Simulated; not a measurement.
According to plane-wave PAW PBEsol, ZnCu in the cubic phase (Fd-3m; Cu on 8b, Zn on 8a) relaxes to a = 5.821 Å. Its formation energy from the elements is -0.064 eV/atom, with no fitted shifts.

Electronic character: metallic (no gap).

The bulk modulus is 135 GPa. The relaxed-ion elastic constants in GPa are C11 = 136, C12 = 136, C44 = 99.1. The highest mode at Γ lies at 214 cm⁻¹.

The start of the workflow was typed in or built on a structure type; neither database checked (COD, Materials Project) lists it. It is not the phase usual at ambient conditions (space group No. 221). The PBEsol relaxation kept the symmetry of its start; of distortions, only those at the zone centre were tested. The run is not spin-polarised. As this level gives no gap, shear constants depend on the k-mesh and smearing (Fermi–Dirac, 0.1 eV here). As this level gives no gap, phonon frequencies hold no LO–TO term and depend on the k-mesh and smearing (Fermi–Dirac, 0.1 eV here). The references are the lowest solids computed at this level, not always the standard phases.

Potentials: the earlier of the program's two PAW sets. The files were generated under PBE; for other functionals the program regenerates the frozen cores, and for LDA and PBEsol the local potential too.
